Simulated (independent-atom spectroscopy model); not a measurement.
Model calculation of the angle-resolved photoelectron peak ratio of a uniform film on a substrate, with effective attenuation lengths from TPP-2M inelastic mean free paths (nominal band gaps) corrected for elastic scattering by the single-scattering albedo, Dirac-Hartree-Slater cross sections, magic-angle geometry in the dipole approximation. Angles are from the surface normal. Film LiNbO₃ (4.16 g/cm³) on Si (2.33 g/cm³), photon energy 1253.6 eV, peaks O 1s (film) and Si 2s (substrate).

Attenuation lengths: 1.38 nm for the film peak in the film, 1.97 nm for the substrate peak in the film and 2.33 nm in the substrate.

Q: The model is R = R∞·[1 − exp(−d/(L_f cos θ))]/exp(−d/(L_s cos θ)), with L_f and L_s the lengths of the film and substrate peaks in the film, and R∞ = 2.000 the ratio of the two bulk signals. How thick is the film?

| emission angle (°) | film/substrate ratio |
| --- | --- |
| 0 | 0.832 |
| 10 | 0.846 |
| 20 | 0.891 |
| 30 | 0.975 |
| 40 | 1.12 |
| 45 | 1.22 |
| 50 | 1.36 |
| 55 | 1.56 |

A: d = 0.53 nm. At normal emission 1 − exp(−d/L_f) = 0.318 and exp(−d/L_s) = 0.764, which gives R ≈ 0.832.
